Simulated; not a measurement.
Be:
```
Be
1.0
    2.25479     0.00000     0.00000
   -1.12740     1.95271     0.00000
    0.00000     0.00000     3.55795
Be
2
Cartesian
  0.00000   1.30180   2.66846
  1.12740   0.65090   0.88949
```

Relaxed with PBEsol. Special points in fractions of this cell's reciprocal vectors: Γ (0.000, 0.000, 0.000); M (0.500, 0.000, 0.000); K (0.333, 0.333, 0.000); A (0.000, 0.000, 0.500); L (0.500, 0.000, 0.500); H (0.333, 0.333, 0.500).

Question: List the band energies nearest the Fermi level at these points for plane-wave PAW PBEsol.

Answer: In eV from the Fermi level; about four levels below and three above (degenerate sets whole), none deeper than 8.9 eV; … stands for higher levels left out; points with the same levels are listed once.

```tsv
k	below	above
Γ	-4.54	1.08 …
M	-5.08 -3.17	3.60 6.47 …
K	-2.54 -1.03 -1.03	…
A	–	10.68 10.68 …
L	-3.70 -3.70	1.58 1.58 …
H	-1.17 -1.17	0.30 0.30 …
```

Space group P6_3/mmc (hcp (Mg type)). The PBEsol relaxation kept the symmetry of its start.

Potentials: the earlier of the program's two PAW sets. The files were generated under PBE; for other functionals the program regenerates the frozen cores, and for LDA and PBEsol the local potential too.
